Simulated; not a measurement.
Level of theory: DFT PBE, scalar-relativistic, plane waves, PAW. Cutoff 420 eV, Γ-centred meshes of about 0.25 Å⁻¹ or finer for metals and 0.3 Å⁻¹ for insulators (2π included), Gaussian smearing. No spin polarisation.

A search for BeCd3Te4 relaxed 28 candidates briefly (structure types from databases with the species swapped, cells proposed by chemical analogy and random cells on Wyckoff sites, of up to 16 atoms) and refined the best few, then tested the leader with random kicks.

Formation energies are uncorrected and refer to the elements' standard structures at the same level.

Question: What is the best cell found for BeCd3Te4?

Answer: Space group Pmn2_1 (No. 31), orthorhombic, a = 8.978 Å, b = 7.771 Å, c = 7.394 Å. Around Be lie 4 Te at 2.46–2.48 Å; Cd on a site of symmetry 1 is surrounded by 4 Te at 2.85–2.86 Å; Cd on a site of symmetry m is surrounded by 4 Te at 2.85–2.89 Å; Te on a site of symmetry m is surrounded by 1 Be at 2.46 Å and 3 Cd at 2.85–2.87 Å; Te on a second site of symmetry m has 1 Be at 2.47 Å and 3 Cd at 2.85 Å; 1 more site not described. It came from a cell proposed by chemical analogy (Pmn2_1). The next of the refined candidates, in I-42m (No. 121), is level with it within the noise. Its energy over the elements is −0.419 eV/atom, and it has a gap of 1.08 eV on the mesh. Its phonons weren't computed. With its atoms moved at random it came back. 2 other screened cells within 0.15 eV/atom of the leader went unrefined.

```cif
data_structure
_symmetry_space_group_name_H-M 'Pmn2_1'
_symmetry_Int_Tables_number 31
_cell_length_a 8.9781
_cell_length_b 7.7711
_cell_length_c 7.3942
_cell_angle_alpha 90.000
_cell_angle_beta 90.000
_cell_angle_gamma 90.000
_cell_volume 515.89
loop_
_atom_site_label
_atom_site_type_symbol
_atom_site_symmetry_multiplicity
_atom_site_Wyckoff_symbol
_atom_site_fract_x
_atom_site_fract_y
_atom_site_fract_z
_atom_site_occupancy
Be1 Be 2 a 0.50000 0.17138 0.49716 1
Cd1 Cd 4 b 0.75214 0.32922 0.00144 1
Cd2 Cd 2 a 0.00000 0.15356 0.49860 1
Te1 Te 2 a 0.00000 0.12729 0.88548 1
Te2 Te 2 a 0.50000 0.17722 0.83153 1
Te3 Te 4 b 0.27339 0.31965 0.38717 1
```

It is the lowest that this search found, not a proven ground state; larger cells weren't tried, and a mixture of other phases may lie lower. These runs have no spin–orbit coupling, which can matter for Te. Kohn–Sham gaps at this level usually fall short of measured ones. The missing spin–orbit coupling can work the other way here. The reference form of Te is held partly by dispersion forces, which this level lacks. The runs of the search kept here took about 310 CPU minutes on Intel(R) Xeon(R) Processor @ 2.50GHz (Skylake/Cascade Lake), a shared host. Some structure types and database cells were kept out of the candidates from the start, so a known form may be missing.
